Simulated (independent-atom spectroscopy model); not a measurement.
Calculated for a thin film: kinematic factor at the mean atomic weight, Rutherford cross section in the laboratory frame with L'Ecuyer screening, area = atoms × cross section. Energy loss, isotope splitting and nuclear resonances are left out, resolution is ideal, and atoms about as light as the ion give no peak. Conditions: 3 MeV ⁷Li ions, scattering angle 120°.

Q: Which composition gives this spectrum?

```
energy (keV)  relative intensity
         722                37.8
        1161                65.4
        2053               100.0
```

In this model the signal per atom, relative to the largest, is 0.0755 for the peak at 722, 0.163 for the peak at 1161, 1.00 for the peak at 2053.

A. Na₁₄Fe₂O₉
B. Na₃FeO₃
C. Na₄FeO₅
D. NaFe₂O₃

A: C. Assignments: 722 O, 1161 Na, 2053 Fe. Intensity over signal per atom gives O 37.8/0.0755 ≈ 500, Na 65.4/0.163 ≈ 400, Fe 100.0/1.00 ≈ 100, in the ratio 5 : 4 : 1.
